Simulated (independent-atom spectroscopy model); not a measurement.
Model calculation of the angle-resolved photoelectron peak ratio of a uniform film on a substrate, with effective attenuation lengths from TPP-2M inelastic mean free paths (nominal band gaps) corrected for elastic scattering by the single-scattering albedo, Dirac-Hartree-Slater cross sections, magic-angle geometry in the dipole approximation. Angles are from the surface normal. Film La (5.72 g/cm³) on Si (2.33 g/cm³), photon energy 5414.7 eV, peaks La 3p3/2 (film) and Si 1s (substrate).

Attenuation lengths: 5.95 nm for the film peak in the film, 5.07 nm for the substrate peak in the film and 6.42 nm in the substrate.

Q: The model is R = R∞·[1 − exp(−d/(L_f cos θ))]/exp(−d/(L_s cos θ)), with L_f and L_s the lengths of the film and substrate peaks in the film, and R∞ = 0.6983 the ratio of the two bulk signals. How thick is the film?

```csv
emission angle (°),film/substrate ratio
0,0.162
10,0.165
20,0.174
30,0.191
40,0.220
45,0.242
50,0.272
55,0.313
```

A: d = 1.2 nm. At normal emission 1 − exp(−d/L_f) = 0.183 and exp(−d/L_s) = 0.789, which gives R ≈ 0.162.
